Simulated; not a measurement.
Relaxed candidate structures of AlCu:

A. C2/m (No. 12), mS8; a = 8.713 Å, b = 2.867 Å, c = 4.313 Å, α = 90.00°, β = 102.28°, γ = 90.00°; Cu 4i (0.373, 0.000, 0.144); Al 4i (0.119, 0.000, 0.342)

B. C2/m (No. 12), mS20; a = 11.9521 Å, b = 4.0610 Å, c = 6.8314 Å, α = 90.00°, β = 124.84°, γ = 90.00°; Cu 2a (0.000, 0.000, 0.000); Cu 4i (0.258, 0.000, 0.239); Cu 4i (0.109, 0.000, 0.772); Al 2d (0.000, 0.500, 0.500); Al 4i (0.155, 0.000, 0.460); Al 4i (0.122, 0.500, 0.006)

C. R-3m, hexagonal axes (No. 166), hR6; a = b = 5.141 Å, c = 11.039 Å, α = β = 90.00°, γ = 120.00°; Al 9e (0.000, 0.500, 0.000); Cu 6c (0.000, 0.000, 0.118); Cu 3b (0.000, 0.000, 0.500)

**Question.** Rank these by energy per atom (lowest first), as PBEsol (plane waves to 420 eV, PAW, scalar-relativistic) gives it.

**Answer.** B (reference, the lowest among the structures calculated here), A (+0.09 eV/atom), C (+0.34 eV/atom)

1 run with a doubtful electronic state, a coarser numerical grid, an end not at rest or a source that can't be used is left out. Each run could gain symmetry but not lose that of its start, so entries can be saddle points. From databases, or of a type measured for this composition: C2/m, mS20; the others are generated cells (placed on structure types, drawn at random, substituted or restacked) that were not matched to a known phase here. Static energies at zero pressure. No spin polarisation in the result.
